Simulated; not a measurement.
A run. Input:

Input:
```yaml
crystal:
  lattice:
    - [3.4340594992, 5.9464602191, 0.0]
    - [-3.4340594992, 5.9464602191, 0.0]
    - [-2.0971199952, 0.0, 6.7987628692]
  atoms:
    - { symbol: Rh, position: [0.1666840977, 0.1666840977, 0.0] }
    - { symbol: Rh, position: [0.8333159023, 0.8333159023, 0.0] }
    - { symbol: I, position: [0.5674383404, 0.0765649988, 0.2214970652] }
    - { symbol: I, position: [0.4325616596, 0.9234350012, 0.7785029348] }
    - { symbol: I, position: [0.0765649988, 0.5674383404, 0.7785029348] }
    - { symbol: I, position: [0.9234350012, 0.4325616596, 0.2214970652] }
    - { symbol: I, position: [0.2117269458, 0.7882730542, 0.2228622188] }
    - { symbol: I, position: [0.7882730542, 0.2117269458, 0.7771377812] }
kpoints:
  mp_grid: { grid: [5, 5, 4] }
hamiltonian:
  xc: r2scan
  pseudopotentials: { kind: paw }
scf:
  occupations: { method: gaussian, width: 0.01 }
relax:
  f_tol: 0.01
  max_steps: 60
  cell: { stress_tol: 0.008 }
output: { eigenvalues: true }
```

Output (shortened):

```
Pseudopotential: Rh, paw, valence charge 17
Pseudopotential: I, paw, valence charge 17
Functional definition: r2SCAN
Crystal: 8 atoms, lattice volume = 277.668 Å³
Basis set: ecut = 500 eV, 7057 PW (Γ), exchange–correlation on 216×216×216 points (64 copies of the dense FFT grid, shifted against one another)
Bands: 82, of which v1, the nominal top of the filled ones, is band 68 counted from 1 (67 counted from 0)
Symmetry: 4 space group operations
Space group: C2/m (ITA 12), of the structure as read, at distance tolerance 6.5e-5 Å
k-points: 33 of 100
SCF iter   1: F=—  HF=-58001.543157 eV  |F-HF|=—  |Δ(HF+E_count)|=         —  Δρ=7.07e-3  dr2=6.28e-2  dr2_τ=1.42e-1  ethr=1.77e-3  ⟨swp⟩=8.5  Hψ=11916  notcnv=0  defer=16
preconditioner: auto → Resta (q_TF=auto, 2.422 Å⁻¹)
SCF iter   2: F=—  HF=-58001.629785 eV  |F-HF|=—  |Δ(HF+E_count)|=   8.66e-2  Δρ=3.61e-3  dr2=1.89e-2  dr2_τ=2.51e-3  ethr=4.62e-5  ⟨swp⟩=3.1  Hψ=4535  notcnv=0  defer=330
SCF iter   3: F=—  HF=-58001.631342 eV  |F-HF|=—  |Δ(HF+E_count)|=   1.56e-3  Δρ=2.52e-3  dr2=9.26e-3  dr2_τ=8.49e-4  ethr=1.39e-5  ⟨swp⟩=3.0  Hψ=3432  notcnv=0  defer=330
SCF iter   4: F=—  HF=-58001.632629 eV  |F-HF|=—  |Δ(HF+E_count)|=   1.29e-3  Δρ=3.51e-4  dr2=2.91e-4  dr2_τ=2.00e-5  ethr=6.81e-6  ⟨swp⟩=2.1  Hψ=2995  notcnv=0  defer=330
SCF iter   5: F=—  HF=-58001.632771 eV  |F-HF|=—  |Δ(HF+E_count)|=   1.42e-4  Δρ=1.25e-4  dr2=3.67e-5  dr2_τ=3.20e-6  ethr=2.14e-7  ⟨swp⟩=2.0  Hψ=3366  notcnv=0  defer=330
SCF iter   6: F=—  HF=-58001.632626 eV  |F-HF|=—  |Δ(HF+E_count)|=   1.46e-4  Δρ=2.86e-5  dr2=2.85e-6  dr2_τ=1.06e-7  ethr=2.70e-8  ⟨swp⟩=2.0  Hψ=3186  notcnv=0  defer=330
SCF iter   7: F=—  HF=-58001.632627 eV  |F-HF|=—  |Δ(HF+E_count)|=   1.31e-6  Δρ=7.93e-6  dr2=1.51e-7  dr2_τ=1.24e-8  ethr=2.09e-9  ⟨swp⟩=2.8  Hψ=4609  notcnv=0  defer=330
SCF iter   8: F=-58001.632627 eV  HF=-58001.632627 eV  |F-HF|=1.38e-9  |Δ(HF+E_count)|=   1.13e-7  Δρ=2.52e-6  dr2=2.73e-8  dr2_τ=8.58e-10  ethr=7.35e-11  ⟨swp⟩=13.1  Hψ=13215  notcnv=0
SCF 1 converged in 8 iterations: F = -58001.632627 eV  dr2 = 2.73e-8
relax step   1: F+E_penalty+E_count = -58001.63262717 eV  Δ(F+E_penalty+E_count) = +0.000e0 eV  max|allowed force component| = 1.576e-3 eV/Å  Δτ_max = 0.0000 Å  P =  0.000 GPa  Ω = 277.668 Å³  (8 SCF iters, dr2 threshold 1.00e-7 eV, accepted)
Crystal: 8 atoms, lattice volume = 277.668 Å³
iter 1 solved again at ethr=6.31e-7 eV; its pass at ethr=3.10e-3 eV (dr2=8.59e-4 eV) is discarded
SCF iter   1: F=—  HF=-58001.632797 eV  |F-HF|=—  |Δ(HF+E_count)|=         —  Δρ=2.76e-6  dr2=3.01e-8  dr2_τ=1.21e-9  ethr=6.31e-7  ⟨swp⟩=5.4  Hψ=19132  notcnv=0
preconditioner: auto → Resta (q_TF=auto, 2.422 Å⁻¹)
SCF iter   2: F=—  HF=-58001.632627 eV  |F-HF|=—  |Δ(HF+E_count)|=   1.70e-4  Δρ=1.61e-6  dr2=1.03e-8  dr2_τ=8.21e-10  ethr=2.21e-11  ⟨swp⟩=3.3  Hψ=6021  notcnv=0
SCF iter   3: F=—  HF=-58001.632627 eV  |F-HF|=—  |Δ(HF+E_count)|=   4.15e-9  Δρ=1.03e-6  dr2=5.72e-9  dr2_τ=2.12e-10  ethr=7.59e-12  ⟨swp⟩=2.0  Hψ=3067  notcnv=0
SCF iter   4: F=—  HF=-58001.632627 eV  |F-HF|=—  |Δ(HF+E_count)|=   3.54e-9  Δρ=6.30e-7  dr2=2.12e-9  dr2_τ=1.70e-10  ethr=4.20e-12  ⟨swp⟩=2.0  Hψ=3496  notcnv=0
SCF iter   5: F=—  HF=-58001.632627 eV  |F-HF|=—  |Δ(HF+E_count)|=  2.91e-11  Δρ=1.76e-7  dr2=1.01e-10  dr2_τ=7.70e-12  ethr=1.56e-12  ⟨swp⟩=2.1  Hψ=3284  notcnv=0
SCF iter   6: F=—  HF=-58001.632627 eV  |F-HF|=—  |Δ(HF+E_count)|=  2.91e-11  Δρ=3.07e-8  dr2=2.36e-12  dr2_τ=7.78e-13  ethr=1.00e-12  ⟨swp⟩=1.0  Hψ=2707  notcnv=0
SCF iter   7: F=-58001.632627 eV  HF=-58001.632627 eV  |F-HF|=2.18e-11  |Δ(HF+E_count)|=    0.00e0  Δρ=1.36e-8  dr2=6.91e-13  dr2_τ=1.78e-14  ethr=1.00e-12  ⟨swp⟩=7.1  Hψ=12429  notcnv=0
SCF 2 converged in 7 iterations: F = -58001.632627 eV  dr2 = 6.91e-13
relax step   2: F+E_penalty+E_count = -58001.63262718 eV  Δ(F+E_penalty+E_count) = -1.062e-8 eV  max|allowed force component| = 1.591e-3 eV/Å  Δτ_max = 0.0000 Å  P =  0.000 GPa  Ω = 277.668 Å³  stress off target by 7.91e-3 GPa  SCF on the basis re-selected at …
basis re-selected at this cell: Δ(F+E_penalty+E_count) = -1.062e-8 eV, ΔP = +0.000 GPa vs the last step
the relaxation is at rest under the 4 symmetry operations that the run kept from its start: a minimum is not shown …
SCF converged after 7 iterations
Free energy (F): -58001.632627 eV
Harris-Foulkes:  -58001.632627 eV  (|F-HF|=2.18e-11)
Internal energy: -58001.632627 eV  (E = F + TS)
E sigma→0 (E₀):  -58001.632627 eV
Fermi energy:    7.302138 eV
--- Per-component energies (eV) ---
  E_band       = -2988.215503
  E_kinetic    = 2278.536973
  E_local      = -19838.756731  (includes V_loc(G=0)·N_el)
  E_nonlocal   = 168.474591
  E_hartree    = 9443.726433
  E_xc         = -1156.300741
  E_vxc        = -1461.464241  (∫ρ·V_xc dr)
  E_paw        = -36240.607946  (= ΣΔE_a)
  E_vpaw       = -3113.245132  (= ΣTr[D̂ρ^β])
  E_aug_tail   = 0.001097  (compensation charges beyond the density's cutoff)
  E_vtau       = 90.785124  (kinetic-family band-sum trace: ∫τ·v_τ [+ j·A + Jᵃ·Aᵃ] dr)
  E_ewald      = -12656.404702
  E_core_change = -0.301601  (= ΣΔE_core)
  E_smearing   =  0.000000  (= −TS)
  E_closure    =  0.000000  (closes the sum)
  Σ components = -58001.632627   (vs F -58001.632627, Δ=0.00e0)
  [band-id]    e_kinetic+e_local+e_nonlocal+2·e_hartree+e_vxc+e_vpaw+e_augmentation_tail+e_vtau = -2988.215454   (vs E_band -2988.215503, Δ=4.92e-5)
--- Forces (eV/Å), atoms counted from 1 ---
  atom   1  Rh     0.00000000     0.00134722     0.00000000
  atom   2  Rh     0.00000000    -0.00134722     0.00000000
  atom   3  I      0.00008688    -0.00044675    -0.00055930
  atom   4  I     -0.00008688     0.00044675     0.00055930
  atom   5  I     -0.00008688    -0.00044675     0.00055930
  atom   6  I      0.00008688     0.00044675    -0.00055930
  atom   7  I     -0.00159097     0.00000000     0.00056993
  atom   8  I      0.00159097     0.00000000    -0.00056993
  max |Σ_I F_I| component: 2.17e-19 eV/Å
--- Stress (GPa, compression-positive) ---
       -0.005733       0.000000       0.000679
        0.000000      -0.003608       0.000000
        0.000679       0.000000       0.007880
  P = ⅓ Tr σ = -0.0005 GPa (-0.005 kbar)
--- Band table (eV; the first three rows and the last of 33) ---
  k-point 0: bands = ["-73.6102", "-73.6100", "-40.7280", "-40.7249", "-40.7219", "-40.7218", "-40.7218", "-40.7211", "-39.0769", "-39.0749", "-39.0727", "-39.0707", "-39.0705", "-39.0682", "-39.0678", "-39.0666", "-39.0665", "-39.0643", "-39.0643", …
  k-point 1: bands = ["-73.6102", "-73.6100", "-40.7280", "-40.7249", "-40.7219", "-40.7218", "-40.7218", "-40.7211", "-39.0769", "-39.0749", "-39.0727", "-39.0707", "-39.0705", "-39.0683", "-39.0678", "-39.0666", "-39.0665", "-39.0643", "-39.0643", …
  k-point 2: bands = ["-73.6102", "-73.6100", "-40.7280", "-40.7249", "-40.7219", "-40.7218", "-40.7218", "-40.7211", "-39.0769", "-39.0748", "-39.0727", "-39.0707", "-39.0705", "-39.0683", "-39.0679", "-39.0666", "-39.0665", "-39.0643", "-39.0643", …
  k-point 32: bands = ["-73.6101", "-73.6101", "-40.7269", "-40.7261", "-40.7226", "-40.7221", "-40.7213", "-40.7206", "-39.0762", "-39.0745", "-39.0720", "-39.0707", "-39.0706", "-39.0693", "-39.0674", "-39.0670", "-39.0665", "-39.0657", "-39.0637", …
--- Relaxed structure (1 steps of the walk, 1 accepted, 1 SCFs on fresh bases) ---
  F+E_penalty+E_count = -58001.63262718 eV   max|allowed force component| = 1.591e-3 eV/Å   (the final SCF, on the basis selected at the relaxed cell)
  cell:  # Å, volume = 277.6682 Å³
    - [3.4340594992, 5.9464602191, 0.0]
    - [-3.4340594992, 5.9464602191, 0.0]
    - [-2.0971199952, 0.0, 6.7987628692]
  atoms:
    - { symbol: Rh, position: [0.16668409770000003, 0.16668409770000003, 0.0] }
    - { symbol: Rh, position: [0.8333159023000001, 0.8333159023000001, 0.0] }
    - { symbol: I, position: [0.5674383404, 0.0765649988, 0.2214970652] }
    - { symbol: I, position: [0.43256165960000004, 0.9234350012, 0.7785029348] }
    - { symbol: I, position: [0.07656499880000003, 0.5674383404, 0.7785029348] }
    - { symbol: I, position: [0.9234350012000001, 0.4325616596, 0.2214970652] }
    - { symbol: I, position: [0.21172694580000012, 0.7882730542000002, 0.22286221880000004] }
    - { symbol: I, position: [0.7882730542000002, 0.21172694580000007, 0.7771377812] }
```

Cost: about 2.4 core-minutes (a rough figure) on shared cores.

The workflow started from a Materials Project entry (that database holds measured and hypothetical structures alike); the Crystallography Open Database copy checked does not list it. Its standing as an ambient phase is unchecked. The cell was relaxed with r²SCAN under the symmetry of its start; whether a distortion lowers the energy is not shown. No spin polarisation was allowed. A crystal of weakly bound layers computed without a dispersion correction: the cell and the soft elastic constants depend strongly on that. Scalar-relativistic: spin–orbit coupling is off unless named, which matters more the heavier the elements.

Potentials: the later of the program's two PAW sets.

The program is a plane-wave DFT code.
